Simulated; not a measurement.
Consider the following.

BaAg₂SnSe₄:
```xyz
8
Lattice="-3.5697 3.8212 4.2389 3.5697 -3.8212 4.2389 3.5697 3.8212 -4.2389" Properties=species:S:1:pos:R:3 pbc="T T T"
Ba     0.0000     0.0000     0.0000
Ag     3.5697     0.0000     2.6542
Ag     0.0000     3.8212     1.5847
Sn     0.0000     0.0000     4.2389
Se     1.4610     1.4627     2.7734
Se     2.1087     2.3585    -1.4655
Se     1.4610    -1.4627     5.7044
Se     2.1087     5.2839     1.4655
```

This is the HSE06-relaxed structure. Tensor components refer to the Cartesian frame of this cell.

**Question.** All from DFT-HSE06 with PAW potentials, unless another level is named. Give the band gap.

**Answer.** 0.98 eV (indirect).

**Question.** Next, the smallest direct gap on the standard path?

**Answer.** 1.38 eV.

**Question.** What about the valence-band maximum?

**Answer.** at X (k = -0.500, -0.500, -0.500 in fractions of the reciprocal vectors).

**Question.** Predict the conduction-band minimum.

**Answer.** at Γ.

Space group I222. The workflow started from a Materials Project entry (that database holds measured and hypothetical structures alike); the Crystallography Open Database files this formula in space group No. 23, but the cells were not matched. Its standing as an ambient phase is unchecked. Symmetry was held in the HSE06 relaxation; whether a distortion lowers the energy is not shown. No spin polarisation was allowed. The hybrid was solved on a coarse mesh, the path and, where they were found, the r²SCAN edge points; its band edges are the extreme levels among these. Scalar-relativistic: spin–orbit coupling is off unless named, which matters more the heavier the elements.

Potentials: the later of the program's two PAW sets.
